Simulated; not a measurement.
Given:

ZrO$_{2}$:
```yaml
crystal:
  lattice:
    - [5.28672, 0.00000, 0.00000]
    - [0.00000, 5.07216, 0.00000]
    - [0.00000, 0.00000, 5.09777]
  atoms:
    - { symbol: Zr, position: [0.03050, 0.73358, 0.74881] }
    - { symbol: Zr, position: [0.96950, 0.26642, 0.24881] }
    - { symbol: Zr, position: [0.46950, 0.73358, 0.24881] }
    - { symbol: Zr, position: [0.53050, 0.26642, 0.74881] }
    - { symbol: O, position: [0.22921, 0.46375, 0.50010] }
    - { symbol: O, position: [0.77079, 0.53625, 0.00010] }
    - { symbol: O, position: [0.27079, 0.46375, 0.00010] }
    - { symbol: O, position: [0.72921, 0.53625, 0.50010] }
    - { symbol: O, position: [0.36589, 0.93233, 0.60710] }
    - { symbol: O, position: [0.63411, 0.06767, 0.10710] }
    - { symbol: O, position: [0.13411, 0.93233, 0.10710] }
    - { symbol: O, position: [0.86589, 0.06767, 0.60710] }
```

This is the r²SCAN-relaxed structure. Tensor components refer to the Cartesian frame of this cell.

Q: All from r²SCAN in a plane-wave PAW code, unless another level is named. Give the electronic dielectric constant ε∞ (DFPT).

A: 4.92 (xx), 5.23 (yy), 4.97 (zz).

Q: And the Born charges (a third of the trace)?

A: Zr +5.38, O -2.73 to -2.65 e.

Q: And the static dielectric constant ε0 (ions relaxed, cell fixed)?

A: 22.0 (xx), 28.3 (yy), 27.8 (zz).

Q: Next, the Bader charges?

A: Zr +2.69, O -1.35 to -1.34 e.

Space group Pca2_1. The r²SCAN relaxation kept the symmetry of its start. The run is not spin-polarised. Spin–orbit coupling is left out wherever it is not named.

Potentials: the earlier of the program's two PAW sets. The files were generated under PBE; for other functionals the program regenerates the frozen cores, and for LDA and PBEsol the local potential too.
